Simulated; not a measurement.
Phonons of a relaxed structure of Ag by density-functional perturbation theory (low response-accuracy setting, no LO–TO term) at Γ and zone-boundary points with q components 0 or ½ of the primitive reciprocal vectors. Level of theory: PBE (plane waves to 420 eV, PAW, scalar-relativistic). Γ-centred k-mesh 20×20×20, Fermi–Dirac smearing 0.05 eV. The values are rounded to 5 cm⁻¹; in metals and narrow-gap cells they move by 10 % and more with mesh and smearing.

```
CELL_PARAMETERS angstrom
      0.00000     2.07409     2.07409
      2.07409     0.00000     2.07409
      2.07409     2.07409     0.00000
ATOMIC_POSITIONS crystal
  Ag 0.50000 0.50000 0.50000
```

Space group Fm-3m (No. 225), fcc (Cu type).

### Question
Is this structure dynamically stable at those wavevectors?

### Answer
No instability shows at these points (nothing beyond 15i cm⁻¹, the threshold used here). Other wavevectors were not sampled, so this does not prove stability.

### Question
Give the phonon wavenumbers.

### Answer
| q | wavenumbers (cm⁻¹; i marks imaginary) |
|---|---|
| Γ | 0 (×3) |
| L (½, 0, 0) | 70 (×2), 160 |
| X (½, ½, 0) | 105 (×2), 155 |

No spin polarisation in the result.
